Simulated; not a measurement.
The relaxed structure here is a generated cell of NbN: the first start was made by placing the elements on the sites of a structure type, and the end was not matched to a known phase here, so it may be hypothetical. Known forms of NbN include space group No. 225.

The end point of a relaxation of NbN. Method: PBEsol (plane waves to 420 eV, PAW, scalar-relativistic).

```xyz
6
Lattice="4.2188 0.0000 0.0000 0.0000 4.2188 0.0000 0.0000 0.0000 4.2188" Properties=species:S:1:pos:R:3 pbc="T T T"
Nb     0.0000     2.1094     2.1094
Nb     2.1094     2.1094     0.0000
Nb     2.1094     0.0000     2.1094
N      2.1094     0.0000     0.0000
N      0.0000     0.0000     2.1094
N      0.0000     2.1094     0.0000
```

Find the space group and the Wyckoff positions (tolerance 0.01 Å).

Space group Pm-3m (No. 221); a = b = c = 4.2188 Å, α = β = γ = 90.00°

```csv
atom,site,symmetry,x,y,z
Nb,3c,4/mm.m,0.0000,0.5000,0.5000
N,3d,4/mm.m,0.0000,0.0000,0.5000
```

This is the AFLOW prototype AB_cP6_221_c_d (as in NbO).

Give the shortest distances between elements (the closest pairs, up to four, under 3.6 Å).

N–Nb 2.11 Å; Nb–Nb 2.98 Å; N–N 2.98 Å.

* **Volume per atom**: 12.51 Å³
* **Density**: 7.09 g/cm³
* **Band gap**: zero (metallic)
* **Density of states at the Fermi level**: about 0.83 states/eV/atom (0.05 eV Fermi–Dirac broadening, 11×11×11 k-mesh)

No spin polarisation in the result.

The run could not lose the symmetry of its start, so the end can be a saddle point.

All atoms sit on sites fixed by symmetry, so only the cell could relax.
